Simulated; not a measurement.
Here is the system:

MoPt$_{2}$:
```cif
data_Mo2Pt4
_chemical_formula_sum 'Mo2 Pt4'
_space_group_name_H-M_alt 'I4/mmm'
_space_group_IT_number 139
_space_group_name_Hall '-I 4 2'
_cell_length_a 3.33282
_cell_length_b 3.33282
_cell_length_c 8.22231
_cell_angle_alpha 90.000
_cell_angle_beta 90.000
_cell_angle_gamma 90.000
loop_
_atom_site_label
_atom_site_type_symbol
_atom_site_symmetry_multiplicity
_atom_site_Wyckoff_symbol
_atom_site_fract_x
_atom_site_fract_y
_atom_site_fract_z
_atom_site_occupancy
Mo1 Mo 2 a 0.00000 0.00000 0.00000 1
Pt1 Pt 4 e 0.00000 0.00000 0.33379 1
```
(The calculation used a cell of 3 atoms; values per cell refer to that cell.)

This is the PBEsol-relaxed structure.

Task: All from plane-wave PAW PBEsol, unless another level is named. Predict the bulk modulus (Birch–Murnaghan fit).

Result: 290 GPa.

Task: Predict the highest zone-centre frequency.

Result: 175 cm^-1.

The cell is a constructed one: a structure type filled with these elements; neither database checked (COD, Materials Project) lists it. COD files the formula under space group No. 71, so this cell is another polymorph or a model. Whether it is the stable phase at ambient conditions was not checked. Symmetry was held in the PBEsol relaxation; of distortions, only those at the zone centre were tested. No spin polarisation was allowed. As this level gives no gap, phonon frequencies hold no LO–TO term and depend on the k-mesh and smearing (Fermi–Dirac, 0.1 eV here). Spin–orbit coupling is left out wherever it is not named.

Potentials: the earlier of the program's two PAW sets. The files were generated under PBE; for other functionals the program regenerates the frozen cores, and for LDA and PBEsol the local potential too.
